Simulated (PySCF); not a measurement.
# What different calculations give for C3H2F2O (SMILES FC1(F)C=CO1)

**Molecular properties.** Dipole moment: 2.85 D (M06-2X/def2-TZVP, PySCF) [1]. Dipole moment: 2.44 D (PBE/def2-TZVP, PySCF) [1]. Highest occupied level: -8.86 eV (M06-2X/def2-TZVP, PySCF) [1]. Highest occupied level: -6.10 eV (PBE/def2-TZVP, PySCF) [1]. Mean static polarisability: 36.0 bohr³ (M06-2X/def2-TZVP, PySCF) [1]. Mean static polarisability: 37.5 bohr³ (PBE/def2-TZVP, PySCF) [1]. Orbital gap: 9.10 eV (M06-2X/def2-TZVP, PySCF) [1]. Orbital gap: 4.40 eV (PBE/def2-TZVP, PySCF) [1].

[1] gas phase, geometry B3LYP-D3(BJ)/def2-SVP.

Read each number with its level of theory.
